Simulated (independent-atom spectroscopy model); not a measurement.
Model calculation of the refractive index n = 1 − δ + i β from Henke atomic scattering factors, independent atoms; the tables cover 30 eV to 30 keV.

The intended calculation: K₂PdF₆, density 3.753 g/cm³, photon energy 5414.7 eV.

Q: This was typed. What does the program do?

```yaml
formula: K2PdF6
density: 3.753   # g/cm3
photon_energy: 45000   # eV
```

A: It refuses the input: photon energy outside the tables. The typed 45000 eV is above 30 keV. The sound input gives δ = 2.467e-05 and β = 2.294e-06.
